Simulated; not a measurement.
CdTe (wurtzite)

```xyz
4
Lattice="4.5240 0.0000 0.0000 -2.2620 3.9179 0.0000 0.0000 0.0000 7.4277" Properties=species:S:1:pos:R:3 pbc="T T T"
Cd     0.0000     2.6119     3.7171
Cd     2.2620     1.3060     0.0032
Te     2.2620     1.3060     2.7822
Te     0.0000     2.6119     6.4960
```

The slice is a (1 -1 0 0) plane (indices of the conventional cell) through the point (0.333, 0.667, 0.500) (fractional), spanned by u = [110] and v = [001] in vectors of this cell: u (4.52 Å) and v (7.43 Å, at 90° to u). It covers one period; positions are fractions (u, v).

The numbers are results of LDA (plane waves to 420 eV, PAW, scalar-relativistic), not measurements. k mesh 9×9×5. Near the nuclei the fields are pseudised (PAW); where an atom keeps semicore shells as valence, they peak there. CdTe was relaxed with its symmetry unable to fall. Spin-orbit coupling is left out, though Te is heavy. The relaxation of CdTe began in Cmc2_1 and ended in this group. This structure of CdTe comes from the Materials Project and wasn't matched to a measured cell, so whether it has been observed is unchecked; the measured ambient cells at hand have space group No. 216.

Three fields on this plane, each scaled to ten steps between its own extremes (0 low, 9 high; the total valence density on a logarithmic scale, the potential cut 8 eV below its top; x marks points blanked near nuclei; v = 0 in the bottom row):

Map A
```
|xxxx9766666679xxx|
|xxxx8767777678xxx|
|xxx876777777678xx|
|98766667777666678|
|65555566666655555|
|33333455665543333|
|11122344554432211|
|00011233443321100|
|00011223333221100|
|11112223333222111|
|33333333443333333|
|66554444554444556|
|88766555555556678|
|xx98766666666789x|
|xxx987666666789xx|
|xxxx9765555679xxx|
|xxxx9865445689xxx|
|xxxx9764444679xxx|
|xxxx9753333579xxx|
|xxx986422224689xx|
|xx98653111135689x|
|99875421001245789|
|88765320000235678|
|99865321001235689|
|xxx864221122468xx|
|xxxx7543223457xxx|
|xxxx8654444568xxx|
|xxxx9655555569xxx|
```

Map B
```
|xxxx2368998632xxx|
|xxxx2479999742xxx|
|xxx235899998532xx|
|33223699999963223|
|22223689999863222|
|11123578888753211|
|00011356776531100|
|00000134554310000|
|00000012332100000|
|11000011221100001|
|44321112222111234|
|88764222222224678|
|89997422222247999|
|xx89963222236998x|
|xxx898422224898xx|
|xxxx9953223599xxx|
|xxxx8963223698xxx|
|xxxx8973113798xxx|
|xxxx8962112698xxx|
|xxx898520025898xx|
|xx89973100137998x|
|99997420000247999|
|55554210000124555|
|22222100000012222|
|xxx222110011222xx|
|xxxx2222222222xxx|
|xxxx2234554322xxx|
|xxxx2246776422xxx|
```

Map C
```
|xxxx0466666640xxx|
|xxxx2565445652xxx|
|xxx046543345640xx|
|00256764334676520|
|55678765445678765|
|78888876666788888|
|99999988778899999|
|99999998888999999|
|99999999889999999|
|99999988888899999|
|88999887777889998|
|66788876666788876|
|01357765555677531|
|xx01566544566510x|
|xxx015655556510xx|
|xxxx0466666640xxx|
|xxxx0367777630xxx|
|xxxx0378888730xxx|
|xxxx0578998750xxx|
|xxx026899998620xx|
|xx00579999997500x|
|00257899999987520|
|23467899999987643|
|00147899999987410|
|xxx057899998750xx|
|xxxx2689999862xxx|
|xxxx0578888750xxx|
|xxxx0477777740xxx|
```

Problem. Assign the maps to these fields: electron localisation function (ELF); valence electron density; electrostatic potential energy of an electron, from the cell's mean.

Solution. A is the valence electron density; B is the electron localisation function (ELF); C is the electrostatic potential energy of an electron, from the cell's mean.
